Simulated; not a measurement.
Data:

YN (rock salt, Fm-3m), a = 4.896 Å, b = 4.896 Å, c = 4.896 Å, α = 90.00°, β = 90.00°, γ = 90.00°; the cell used has 2 atoms.

This is the r²SCAN-relaxed structure.

**Question.** All from DFT-r²SCAN with PAW potentials, unless another level is named. Predict the Bader charges.

**Answer.** Y +1.97, N -1.97 e.

The cell was relaxed with r²SCAN under the symmetry of its start. No spin polarisation was allowed.

Potentials: the later of the program's two PAW sets.
